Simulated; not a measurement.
Given:

Al2O3:
```
Al2O3
1.0
    2.38667     1.37794     4.33753
   -2.38667     1.37794     4.33753
    0.00000    -2.75589     4.33753
Al O
4 6
Direct
  0.14794   0.14794   0.14794
  0.85206   0.85206   0.85206
  0.35206   0.35206   0.35206
  0.64794   0.64794   0.64794
  0.94417   0.55583   0.25000
  0.05583   0.44417   0.75000
  0.25000   0.94417   0.55583
  0.75000   0.05583   0.44417
  0.55583   0.25000   0.94417
  0.44417   0.75000   0.05583
```

This is the PBEsol-relaxed structure.

**Question.** All from the unnamed program at the PBEsol level (PAW), unless another level is named. Predict the formation energy from the elements (no fitted shifts).

**Answer.** -3055 meV/atom.

**Question.** Predict the hole effective mass.

**Answer.** 0.35, 6.8, 6.8 mₑ (principal values).

**Question.** And the weight of the valence-edge state by species (Voronoi cells)?

**Answer.** O 93 %, Al 7 %.

Space group R-3c (corundum). The cell was relaxed with PBEsol under the symmetry of its start. The references are the lowest solids computed at this level, not always the standard phases (solids in place of the gases).

Potentials: the earlier of the program's two PAW sets. The files were generated under PBE; for other functionals the program regenerates the frozen cores, and for LDA and PBEsol the local potential too.

Edges and masses are those of Kohn–Sham bands, whose gap is no quasiparticle gap.
